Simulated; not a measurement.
## LuCrGe3: settings compared

The command:

```bash
dft run input.yaml --threads 1 --pin off --max-ram 2560MiB --backend cpu --events-out ev --progress --plain --runs-dir out
```

The input file (plane waves):

```yaml
crystal:
  lattice:
    - [6.009704, 0.0, 0.0]
    - [-3.004852, 5.20456, 0.0]
    - [0.0, 0.0, 5.591663]
  atoms:
    - { symbol: Lu, position: [0.3333, 0.6667, 0.75] }
    - { symbol: Lu, position: [0.6666, 0.3333, 0.25] }
    - { symbol: Cr, position: [0.0, 0.0, 0.0] }
    - { symbol: Cr, position: [0.0, 0.0, 0.5] }
    - { symbol: Ge, position: [0.19308, 0.3862, 0.25] }
    - { symbol: Ge, position: [0.80688, 0.19308, 0.75] }
    - { symbol: Ge, position: [0.6138, 0.80688, 0.25] }
    - { symbol: Ge, position: [0.80692, 0.6138, 0.75] }
    - { symbol: Ge, position: [0.19312, 0.80692, 0.25] }
    - { symbol: Ge, position: [0.3862, 0.19312, 0.75] }
  symmetry: { tolerance: 0.0003 }
kpoints:
  mp_grid: { grid: [4, 4, 3], shift: [0, 0, 0] }
magnetization:
  spin_polarized: false
scf:
  occupations: { method: fermi_dirac, width: 0.0182 }
hamiltonian:
  pseudopotentials: { kind: paw }
  xc: r2scan
  hubbard:
    projectors: all-electron-ortho-atomic
    sites: [{ species: Cr, l: d, u: 4.01, j: 0.56 }]
basis:
  ecutwfc: 500
output:
  forces: true
  stress: true
  eigenvalues: true
```

Origin of the cell: a known structure type with other elements, at an estimated volume, so it need not be a known compound.

Output of this run (shortened):

```
SCF iter   1: F=—  HF=-62067.663640 eV  Δρ=1.43e-1  dr2=5.06e1  dr2_τ=1.01e0
SCF iter   2: F=—  HF=-62082.652671 eV  Δρ=3.37e-1  dr2=3.02e2  dr2_τ=6.70e0  defer=68  recentre
SCF iter   3: F=—  HF=-62063.812096 eV  Δρ=4.67e-2  dr2=3.65e0  dr2_τ=4.42e-2  defer=70
SCF iter   4: F=—  HF=-62063.553696 eV  Δρ=3.03e-2  dr2=3.17e0  dr2_τ=6.53e-2  defer=64
SCF iter   5: F=—  HF=-62063.527054 eV  Δρ=2.03e-2  dr2=1.21e0  dr2_τ=2.50e-2  defer=69
[… 7 lines left out …]
SCF iter  13: F=—  HF=-62063.488017 eV  Δρ=2.82e-4  dr2=1.43e-4  dr2_τ=4.25e-6  defer=69
SCF iter  14: F=—  HF=-62063.488040 eV  Δρ=7.10e-5  dr2=3.63e-6  dr2_τ=5.57e-7  defer=69
SCF iter  15: F=—  HF=-62063.487928 eV  Δρ=3.64e-5  dr2=8.74e-7  dr2_τ=7.29e-8  defer=69
SCF iter  16: F=—  HF=-62063.487931 eV  Δρ=2.82e-5  dr2=1.52e-6  dr2_τ=4.01e-8  defer=69
SCF iter  17: F=-62063.487931 eV  HF=-62063.487931 eV  Δρ=3.62e-6  dr2=3.00e-8  dr2_τ=5.54e-9
SCF 1 converged in 17 iterations: F = -62063.487931 eV  dr2 = 3.00e-8
SCF converged after 17 iterations
Free energy (F): -62063.487931 eV
Harris-Foulkes:  -62063.487931 eV  (|F-HF|=3.27e-9)
Internal energy: -62063.475984 eV  (E = F + TS)
E sigma→0 (E₀):  -62063.481957 eV
Entropy (-TS):   -0.011947 eV (-1.195 meV/atom)
Fermi energy:    14.829389 eV
--- Per-component energies (eV) ---
  E_band       = -905.665514
  E_kinetic    = 2200.993340
  E_local      = -28029.842513  (includes V_loc(G=0)·N_el)
  E_nonlocal   = 3819.920701
  E_hartree    = 12073.016743
  E_xc         = -1124.141062
  E_vxc        = -1400.421419  (∫ρ·V_xc dr)
  E_hubbard    = 8.108212  (on-site DFT+U / exact-exchange correction)
  E_vhub       = -2.665219  (the Hubbard potential's part of the band-sum identity)
  E_paw        = -29376.613759  (= ΣΔE_a)
  E_vpaw       = -1720.463088  (= ΣTr[D̂ρ^β])
  E_aug_tail   = 0.000564  (compensation charges beyond the density's cutoff)
  E_vtau       = 80.770992  (kinetic-family band-sum trace: ∫τ·v_τ [+ j·A + Jᵃ·Aᵃ] dr)
  E_ewald      = -21629.214008
  E_core_change = -5.704203  (= ΣΔE_core)
  E_smearing   = -0.011947  (= −TS)
  Σ components = -62063.487931   (vs F -62063.487931, Δ=0.00e0)
[… 10 lines left out …]
  atom   7  Ge    -0.389177    -0.224692     0.000000
  atom   8  Ge    -0.000000    -0.449383     0.000000
  atom   9  Ge     0.389177    -0.224692     0.000000
  atom  10  Ge     0.389177     0.224692     0.000000
  max |Σ_I F_I| component: 1.67e-16 eV/Å
--- Stress (GPa, compression-positive) ---
        0.002105       0.000000       0.000000
        0.000000       0.002105       0.000000
        0.000000       0.000000      -4.480007
  P = ⅓ Tr σ = -1.4919 GPa (-14.919 kbar)
Occupation matrices written to <dir>
```

The same input was run again with these changes:

1. `scf.algorithm` default → direct_min
2. `kpoints.mp_grid.shift` [0, 0, 0] → [0.5, 0.5, 0.5]; `scf.initial_density.chi_scale` default → 0.3
3. `crystal.lattice` scaled; `scf.max_iter` default → 75

```tsv
run	end	SCF iterations	P (GPa)	max force component (eV/Å)	moment (μB)	ΔE(σ→0) (meV/atom)
base	converged	17	-1.49	0.449	–	0
1	converged	8	-1.49	0.449	–	0.00
2	converged	22	-1.40	0.628	–	-1.23
3	converged	12	309.68	0.371	–	–
```

Energies are compared only where functional, datasets, charge and starting cell are the same.

Not properties of the system: run 3 (a lattice far too small).

Caveats of the base run: no spin polarisation, so a magnetic state may lie lower; no spin-orbit coupling, though heavy elements are present; the k mesh is coarse if the cell is a metal.

Run 2: the k mesh keeps only part of the crystal's symmetry.

The base run took 29 s on 1 thread of Intel(R) Xeon(R) 6975P-C (Granite Rapids), with other jobs on the host, peak memory 1.2 GiB, from the program's own first density.
